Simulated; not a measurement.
This is a known allotrope of Hf, reached from a generated start. Known forms of Hf include space group No. 194.

A relaxed structure of Hf. Space group Im-3m (No. 229), bcc (W type). Method: r2SCAN (plane waves to 500 eV, PAW, scalar-relativistic).

```cif
data_Hf2
_chemical_formula_sum 'Hf2'
_space_group_name_H-M_alt 'Im-3m'
_space_group_IT_number 229
_space_group_name_Hall '-I 4 2 3'
_cell_length_a 3.53873
_cell_length_b 3.53873
_cell_length_c 3.53873
_cell_angle_alpha 90.000
_cell_angle_beta 90.000
_cell_angle_gamma 90.000
loop_
_atom_site_label
_atom_site_type_symbol
_atom_site_symmetry_multiplicity
_atom_site_Wyckoff_symbol
_atom_site_fract_x
_atom_site_fract_y
_atom_site_fract_z
_atom_site_occupancy
Hf1 Hf 2 a 0.00000 0.00000 0.00000 1
```
(The calculation used a cell of 1 atom; values per cell refer to that cell.)

For Hf, the volume per atom comes out as 22.16 Å³ and the density is 13.38 g/cm³. The band gap comes out as zero (metallic) and the density of states at the Fermi level is about 1.6 states/eV/atom (0.05 eV Fermi–Dirac broadening, 18×18×18 k-mesh). The shortest distances comes out as Hf–Hf 3.06 Å. The k-mesh comes out as 18×18×18.

Band energies at high-symmetry points (eV from the Fermi level; labels of this space group; no spin-orbit coupling), from −5 eV up to 4.3 eV:

```json
[
 {"point": "Γ", "energies": "1.75 1.75 1.75"},
 {"point": "H", "energies": "-2.77 -2.77"},
 {"point": "N", "energies": "-3.52 -0.43 0.94"},
 {"point": "P", "energies": "-0.71 -0.71 -0.71"}
]
```

No spin polarisation in the result.

The run could not lose the symmetry of its start.
